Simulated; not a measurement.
Input:

Input:
```yaml
crystal:
  lattice:
    - [1.743104955, -6.6270889467, 0.0]
    - [1.743104955, 6.6270889467, 0.0]
    - [0.0, 0.0, 3.531911015]
  atoms:
    - { symbol: Si, position: [0.9401097886, 0.0598902114, 0.75] }
    - { symbol: Si, position: [0.0598902114, 0.9401097886, 0.25] }
    - { symbol: Si, position: [0.2504066125, 0.7495933875, 0.75] }
    - { symbol: Si, position: [0.7495933875, 0.2504066125, 0.25] }
    - { symbol: Ti, position: [0.6024671931, 0.3975328069, 0.75] }
    - { symbol: Ti, position: [0.3975328069, 0.6024671931, 0.25] }
kpoints:
  mp_grid: { grid: [12, 12, 12] }
  band_path:
    path:
      - [[0.0, 0.0, 0.0], [-0.5, 0.5, 0.0], [-0.267295833, 0.732704167, 0.0]]  # Γ-Y-C_0
      - [[0.267295833, 0.267295833, 0.0], [0.0, 0.0, 0.0], [0.0, 0.0, 0.5], [0.267295833, 0.267295833, 0.5]]  # Σ_0-Γ-Z-A_0
      - [[-0.267295833, 0.732704167, 0.5], [-0.5, 0.5, 0.5], [-0.5, 0.5, 0.0]]  # E_0-T-Y
      - [[0.0, 0.0, 0.0], [0.0, 0.5, 0.0], [0.0, 0.5, 0.5], [0.0, 0.0, 0.5], [-0.5, 0.5, 0.5]]  # Γ-S-R-Z-T
    npoints: 10
basis: { xc_grid: 2 }
hamiltonian:
  xc: lda
  pseudopotentials: { kind: paw }
scf:
  n_extra_bands: 12
  convergence: { dr2_threshold: 0.0000000001 }
  occupations: { method: gaussian, width: 0.05 }
checkpoint: { write: metal.run }
output:
  forces: true
  stress: true
  eigenvalues: true
  cutoff_correction: 700 eV
  dos:
    e_range: [-15.0, 12.0]
    de: 0.05
    nscf_kmesh: { grid: [18, 18, 18] }
    projected: { site_lists: { cell: [Si, Ti] } }
```

Output (shortened):

```
Pseudopotential: Si, paw, valence charge 4
Pseudopotential: Ti, paw, valence charge 12
Functional definition: SPW92
Crystal: 6 atoms, lattice volume = 81.599 Å³
Basis set: ecut = 420 eV, 1585 PW (Γ), exchange–correlation on 96×96×48 points (8 copies of the dense FFT grid, shifted against one another)
Bands: 32, of which v1, the nominal top of the filled ones, is band 20 counted from 1 (19 counted from 0)
Symmetry: 8 space group operations
Space group: Cmcm (ITA 63), of the structure as read, at distance tolerance 4.3e-5 Å
k-points: 301 of 1728
SCF iter   1: F=—  HF=-7339.289299 eV  |F-HF|=—  |Δ(HF+E_count)|=         —  Δρ=7.99e-3  dr2=9.39e-2  ethr=1.77e-3  ⟨swp⟩=5.4  Hψ=44501  notcnv=0  defer=125
preconditioner: auto → Kerker (q_TF=auto, 2.423 Å⁻¹)
SCF iter   2: F=—  HF=-7339.279188 eV  |F-HF|=—  |Δ(HF+E_count)|=   1.01e-2  Δρ=4.70e-3  dr2=3.64e-2  ethr=2.35e-4  ⟨swp⟩=1.2  Hψ=12141  notcnv=0  defer=548
SCF iter   3: F=—  HF=-7339.273093 eV  |F-HF|=—  |Δ(HF+E_count)|=   6.10e-3  Δρ=4.09e-4  dr2=3.76e-4  ethr=9.10e-5  ⟨swp⟩=2.0  Hψ=11484  notcnv=0  defer=548
SCF iter   4: F=—  HF=-7339.273025 eV  |F-HF|=—  |Δ(HF+E_count)|=   6.78e-5  Δρ=1.37e-4  dr2=2.58e-5  ethr=9.39e-7  ⟨swp⟩=2.1  Hψ=10709  notcnv=0  defer=548
SCF iter   5: F=—  HF=-7339.273017 eV  |F-HF|=—  |Δ(HF+E_count)|=   8.84e-6  Δρ=2.69e-5  dr2=1.24e-6  ethr=6.45e-8  ⟨swp⟩=2.1  Hψ=10620  notcnv=0  defer=548
SCF iter   6: F=—  HF=-7339.273017 eV  |F-HF|=—  |Δ(HF+E_count)|=   3.76e-7  Δρ=6.24e-6  dr2=3.52e-8  ethr=3.09e-9  ⟨swp⟩=2.2  Hψ=10822  notcnv=0  defer=620
SCF iter   7: F=—  HF=-7339.273017 eV  |F-HF|=—  |Δ(HF+E_count)|=   6.66e-9  Δρ=1.07e-6  dr2=9.99e-10  ethr=8.80e-11  ⟨swp⟩=2.5  Hψ=12948  notcnv=0  defer=620
SCF iter   8: F=-7339.273017 eV  HF=-7339.273017 eV  |F-HF|=2.36e-11  |Δ(HF+E_count)|=  1.24e-10  Δρ=2.36e-7  dr2=2.76e-11  ethr=1.00e-12  ⟨swp⟩=8.5  Hψ=42406  notcnv=0
SCF 1 converged in 8 iterations: F = -7339.273017 eV  dr2 = 2.76e-11
NSCF: frozen V_eff on 114 k-points
NSCF: frozen V_eff on 910 k-points
SCF converged after 8 iterations
Free energy (F): -7339.273017 eV
Harris-Foulkes:  -7339.273017 eV  (|F-HF|=2.36e-11)
Internal energy: -7339.271283 eV  (E = F + TS)
E sigma→0 (E₀):  -7339.272150 eV
Entropy (-TS):   -0.001734 eV (-0.289 meV/atom)
Estimated correction to a cutoff of 700 eV: -0.005157 eV
Fermi energy:    13.327740 eV
--- Per-component energies (eV) ---
  E_band       = -202.926138
  E_kinetic    = 726.874556
  E_local      = -2039.125760  (includes V_loc(G=0)·N_el)
  E_nonlocal   = 131.718537
  E_hartree    = 890.097202
  E_xc         = -422.857842
  E_vxc        = -445.264432  (∫ρ·V_xc dr)
  E_paw        = -3944.065221  (= ΣΔE_a)
  E_vpaw       = -357.323760  (= ΣTr[D̂ρ^β])
  E_aug_tail   = 0.000222  (compensation charges beyond the density's cutoff)
  E_ewald      = -2682.902200
  E_core_change = 0.989224  (= ΣΔE_core)
  E_smearing   = -0.001734  (= −TS)
  E_closure    = 0.000000  (closes the sum)
  Σ components = -7339.273017   (vs F -7339.273017, Δ=0.00e0)
  [band-id]    e_kinetic+e_local+e_nonlocal+2·e_hartree+e_vxc+e_vpaw+e_augmentation_tail = -202.926233   (vs E_band -202.926138, Δ=-9.45e-5)
--- Forces (eV/Å), atoms counted from 1 ---
  atom   1  Si     0.00000000    -0.00077698     0.00000000
  atom   2  Si     0.00000000     0.00077698     0.00000000
  atom   3  Si     0.00000000     0.00012823     0.00000000
  atom   4  Si     0.00000000    -0.00012823     0.00000000
  atom   5  Ti     0.00000000    -0.00032747     0.00000000
  atom   6  Ti     0.00000000     0.00032747     0.00000000
  max |Σ_I F_I| component: 1.38e-17 eV/Å
--- Stress (GPa, compression-positive) ---
        0.001960       0.000000       0.000000
        0.000000       0.005800       0.000000
        0.000000       0.000000      -0.004137
  P = ⅓ Tr σ = 0.0012 GPa (0.012 kbar)
--- Band table (eV; the first three rows and the last of 301) ---
  k-point 0: bands = ["-42.7638", "-42.7506", "-19.4548", "-19.4054", "-19.4040", "-19.3870", "-19.3703", "-19.3415", "0.0344", "2.4627", "4.6094", "9.8111", "10.1184", "10.3598", "10.7235", "10.7981", "11.1041", "11.3009", "11.3258", "13.7831", "14.1694", …
  k-point 1: bands = ["-42.7633", "-42.7505", "-19.4535", "-19.4114", "-19.4033", "-19.3868", "-19.3748", "-19.3413", "0.1188", "2.5328", "4.6865", "8.9113", "9.8808", "10.4041", "10.6977", "11.1110", "11.1360", "11.2871", "11.5758", "13.6071", "13.9278", …
  k-point 2: bands = ["-42.7617", "-42.7503", "-19.4513", "-19.4268", "-19.4012", "-19.3864", "-19.3856", "-19.3421", "0.3703", "2.7423", "4.9009", "7.7141", "8.9172", "10.5272", "10.5397", "11.2345", "11.2404", "11.3907", "12.1540", "13.2493", "13.6667", …
  k-point 300: bands = ["-42.7526", "-42.7526", "-19.4832", "-19.4832", "-19.3887", "-19.3887", "-19.3702", "-19.3702", "3.2970", "3.2970", "4.0393", "4.0393", "9.7316", "9.7316", "9.9211", "9.9211", "11.2132", "11.2132", "12.4346", "12.4346", "13.9153", …
```

Cost: very roughly 110 core-seconds on shared cores.

The cell was relaxed with LDA under the symmetry of its start; of distortions, only those at the zone centre were tested. The run is not spin-polarised.

Potentials: the later of the program's two PAW sets.

The program is a plane-wave DFT code.
